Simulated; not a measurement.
According to the unnamed program at the LDA level (PAW), SiOs in the CsCl type structure (Pm-3m) relaxes to a = 2.919 Å. Its formation energy from the elements is -0.40 eV/atom, with no fitted shifts.

Electronic character: metallic (no gap).

An equation-of-state fit gives a bulk modulus of 318 GPa.

The first step of the workflow began from a Materials Project structure, measured or hypothetical; the Crystallography Open Database copy checked does not list it. COD files the formula under space group No. 198. Whether it is the stable phase at ambient conditions was not checked. The LDA relaxation kept the symmetry of its start; its stability against distortions is not shown here. No spin polarisation was allowed. The references are the lowest solids computed at this level, not always the standard phases. Spin–orbit coupling is left out wherever it is not named.

Potentials: the later of the program's two PAW sets.
